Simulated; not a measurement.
The relaxed structure here is a generated cell of TaS2: the first start was made by placing the elements on the sites of a structure type, and the end was not matched to a known phase here, so it may be hypothetical. Known forms of TaS2 include space group No. 164.

The end point of a relaxation of TaS$_{2}$. Space group Pnnm (No. 58), AFLOW prototype AB2_oP6_58_a_g (as in Fe2C). Level of theory: PBEsol (plane waves to 420 eV, PAW, scalar-relativistic).

```cif
data_S4Ta2
_chemical_formula_sum 'Ta2 S4'
_space_group_name_H-M_alt 'P 1'
_space_group_IT_number 1
_cell_length_a 5.58925
_cell_length_b 6.17740
_cell_length_c 3.29678
_cell_angle_alpha 90.000
_cell_angle_beta 90.000
_cell_angle_gamma 90.000
loop_
_space_group_symop_operation_xyz
  'x, y, z'
loop_
_atom_site_label
_atom_site_type_symbol
_atom_site_fract_x
_atom_site_fract_y
_atom_site_fract_z
_atom_site_occupancy
Ta1 Ta 0.50000 0.50000 0.50000 1
Ta2 Ta 0.00000 0.00000 0.00000 1
S1 S 0.74459 0.83238 0.50000 1
S2 S 0.24459 0.66762 0.00000 1
S3 S 0.75541 0.33238 0.00000 1
S4 S 0.25541 0.16762 0.50000 1
```

For TaS2, the volume per atom is 18.97 Å³ and the band gap comes out as zero (metallic). The density of states at the Fermi level is about 0.53 states/eV/atom (0.05 eV Fermi–Dirac broadening, 9×8×14 k-mesh), the shortest distances comes out as S–Ta 2.41 Å; Ta–Ta 3.30 Å; S–S 3.30 Å and the k-mesh is 9×8×14.

Band energies at high-symmetry points (eV from the Fermi level; labels of this space group; no spin-orbit coupling), from −5 eV up to 1.6 eV:

| point | energies |
|---|---|
| Γ | -4.44 -3.91 -3.70 -3.61 -2.29 -1.91 -1.61 -1.12 -0.86 -0.68 -0.57 0.46 0.60 0.84 |
| X | -4.43 -4.43 -4.34 -4.34 -3.66 -3.66 -1.62 -1.62 -1.60 -1.60 -0.59 -0.59 |
| S | -3.97 -3.97 -3.75 -3.75 -3.54 -3.54 -2.49 -2.49 -1.39 -1.39 -1.17 -1.17 0.75 0.75 |
| Y | -4.95 -4.95 -4.35 -4.35 -3.60 -3.60 -1.75 -1.75 -1.72 -1.72 -0.38 -0.38 |
| Z | -4.98 -4.98 -4.31 -4.31 -3.53 -3.53 -2.56 -2.56 0.84 0.84 |
| U | -4.89 -4.89 -3.77 -3.77 -3.43 -3.43 -1.33 -1.33 -0.51 -0.51 1.31 1.31 |
| R | -4.45 -4.45 -4.38 -4.38 -2.19 -2.19 -2.04 -2.04 0.48 0.48 0.67 0.67 |
| T | -4.33 -4.33 -3.56 -3.56 -3.10 -3.10 -2.52 -2.52 -0.96 -0.96 |

The calculation was run without spin polarisation, so magnetic order was not tested.

The run could not lose the symmetry of its start; a randomly shaken copy of 12 atoms returns to this structure.
